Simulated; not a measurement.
Input and command of a calculation (plane waves; scalar-relativistic PAW potentials unless the input names others):

```yaml
crystal:
  lattice:
    - [5.445013, 0.0, 0.0]
    - [0.0, 5.445013, 0.0]
    - [0.0, 0.0, 5.445013]
  atoms:
    - { symbol: K, position: [0.5, 0.5, 0.0] }
    - { symbol: K, position: [0.5, 0.0, 0.5] }
    - { symbol: K, position: [0.0, 0.5, 0.5] }
    - { symbol: Pd, position: [0.0, 0.0, 0.0] }
basis:
  ecutwfc: 420
kpoints:
  mp_grid: { grid: [8, 8, 8] }
hamiltonian:
  xc: pbe
  hubbard: { sites: [{ species: Pd, l: d, u_eff: -5.0 }] }
scf:
  occupations: { method: gaussian, width: 0.1 }
  max_iter: 60
output:
  forces: true
  eigenvalues: true
  stress: true
```

```bash
dft run input.yaml --threads 1 --pin off --max-ram 2560MiB --backend cpu --events-out ev --progress --plain --runs-dir out
```

Abridged log:
```
Basis set: ecut = 420 eV, 3119 PW (Γ), exchange–correlation on 80×80×80 points (8 copies of the dense FFT grid, shifted against one another)
Bands: 27, of which v1, the nominal top of the filled ones, is band 23 counted from 1 (22 counted from 0)
Symmetry: 48 space group operations
k-points: 35 of 512
SCF iter   1: F=—  HF=-11649.208640 eV  |F-HF|=—  |Δ(HF+E_count)|=         —  Δρ=3.70e-1  dr2=5.62e2  ethr=3.10e-3  ⟨swp⟩=8.1  Hψ=4920  notcnv=0
SCF iter   2: F=—  HF=-11617.811885 eV  |F-HF|=—  |Δ(HF+E_count)|=    3.14e1  Δρ=2.20e-1  dr2=8.81e1  ethr=3.10e-3  ⟨swp⟩=10.0  Hψ=7056  notcnv=0  defer=7
SCF iter   3: F=—  HF=-11594.895661 eV  |F-HF|=—  |Δ(HF+E_count)|=    2.29e1  Δρ=1.06e-1  dr2=2.74e1  ethr=3.10e-3  ⟨swp⟩=5.0  Hψ=2770  notcnv=0  defer=6
SCF iter   4: F=—  HF=-11586.708314 eV  |F-HF|=—  |Δ(HF+E_count)|=    8.19e0  Δρ=1.88e-2  dr2=1.90e0  ethr=3.10e-3  ⟨swp⟩=4.9  Hψ=2530  notcnv=0  defer=7
SCF iter   5: F=—  HF=-11586.334391 eV  |F-HF|=—  |Δ(HF+E_count)|=   3.74e-1  Δρ=1.82e-2  dr2=1.19e0  ethr=3.10e-3  ⟨swp⟩=1.5  Hψ=1249  notcnv=0  defer=5
SCF iter   6: F=—  HF=-11586.266915 eV  |F-HF|=—  |Δ(HF+E_count)|=   6.75e-2  Δρ=1.42e-2  dr2=5.59e-1  ethr=2.65e-3  ⟨swp⟩=2.2  Hψ=1464  notcnv=0  defer=4
SCF iter   7: F=—  HF=-11586.246922 eV  |F-HF|=—  |Δ(HF+E_count)|=   2.00e-2  Δρ=2.97e-3  dr2=8.76e-3  ethr=1.24e-3  ⟨swp⟩=1.1  Hψ=973  notcnv=0  defer=4
SCF iter   8: F=—  HF=-11586.248864 eV  |F-HF|=—  |Δ(HF+E_count)|=   1.94e-3  Δρ=4.76e-3  dr2=9.64e-2  ethr=1.95e-5  ⟨swp⟩=3.1  Hψ=1328  notcnv=0  defer=4
SCF iter   9: F=—  HF=-11586.243407 eV  |F-HF|=—  |Δ(HF+E_count)|=   5.46e-3  Δρ=7.72e-4  dr2=1.58e-3  ethr=1.95e-5  ⟨swp⟩=2.1  Hψ=1222  notcnv=0  defer=4
SCF iter  10: F=—  HF=-11586.243499 eV  |F-HF|=—  |Δ(HF+E_count)|=   9.17e-5  Δρ=1.54e-3  dr2=7.66e-3  ethr=3.52e-6  ⟨swp⟩=2.4  Hψ=1396  notcnv=0  defer=3  recentre
SCF iter  11: F=—  HF=-11586.243159 eV  |F-HF|=—  |Δ(HF+E_count)|=   3.40e-4  Δρ=5.92e-4  dr2=8.02e-4  ethr=3.52e-6  ⟨swp⟩=1.1  Hψ=946  notcnv=0  defer=3
SCF iter  12: F=—  HF=-11586.243118 eV  |F-HF|=—  |Δ(HF+E_count)|=   4.09e-5  Δρ=2.98e-4  dr2=1.91e-4  ethr=1.78e-6  ⟨swp⟩=1.1  Hψ=947  notcnv=0  defer=3
SCF iter  13: F=—  HF=-11586.243107 eV  |F-HF|=—  |Δ(HF+E_count)|=   1.09e-5  Δρ=4.07e-5  dr2=2.86e-6  ethr=4.25e-7  ⟨swp⟩=1.9  Hψ=1028  notcnv=0  defer=3
SCF iter  14: F=—  HF=-11586.243108 eV  |F-HF|=—  |Δ(HF+E_count)|=   1.07e-6  Δρ=1.84e-5  dr2=2.04e-6  ethr=6.37e-9  ⟨swp⟩=3.7  Hψ=1931  notcnv=0  defer=3
SCF iter  15: F=-11586.243108 eV  HF=-11586.243108 eV  |F-HF|=1.28e-8  |Δ(HF+E_count)|=   1.92e-7  Δρ=2.07e-6  dr2=1.38e-8  ethr=2.22e-10  ⟨swp⟩=11.5  Hψ=5486  notcnv=0
the search or the solves at the SCF's close seem to have found levels that the self-consistency loop had missed (the run counts 1). By its estimate they hold under 1e-12 electrons; where the run keeps them, the occupations were computed again with them
SCF 1 converged in 15 iterations: F = -11586.243108 eV  dr2 = 1.38e-8
SCF converged after 15 iterations
Free energy (F): -11586.243108 eV
Harris-Foulkes:  -11586.243108 eV  (|F-HF|=1.28e-8)
Internal energy: -11586.207399 eV  (E = F + TS)
E sigma→0 (E₀):  -11586.225253 eV
Entropy (-TS):   -0.035709 eV (-8.927 meV/atom)
Fermi energy:    4.918438 eV
--- Forces (eV/Å), atoms counted from 1 ---
  atom   1  K      0.00000000     0.00000000     0.00000000
  atom   2  K      0.00000000     0.00000000     0.00000000
  atom   3  K      0.00000000     0.00000000     0.00000000
  atom   4  Pd     0.00000000     0.00000000     0.00000000
--- Stress (GPa, compression-positive) ---
        0.520002       0.000000       0.000000
        0.000000       0.520002       0.000000
        0.000000       0.000000       0.520002
  P = ⅓ Tr σ = 0.5200 GPa (5.200 kbar)
Occupation matrices written to <dir>
```

Problem. Find the fault.

Solution. The fault is an enormous or negative U (hamiltonian.hubbard: not typed → {"sites": [{"species": "Pd", "l": "d", "u_eff": -5.0}]}, the first being the value of the sound run). Setting it back cures it. The run converged all the same, with an energy at zero smearing 208 meV/atom below the reference's (the Hamiltonian itself differs), pressure 0.52 GPa, largest force 0.000 eV/Å, no gap on the mesh, so convergence alone doesn't show that an input is right. A reference run on usual settings, whose relaxation ended at this geometry, converged, and the end of its own relaxation has pressure 0.00 GPa, largest force 0.000 eV/Å, no gap on the mesh.

The run took 5.4 s on 1 thread of AMD EPYC 9B45 (Zen 5), on a shared host, peak memory 0.55 GiB.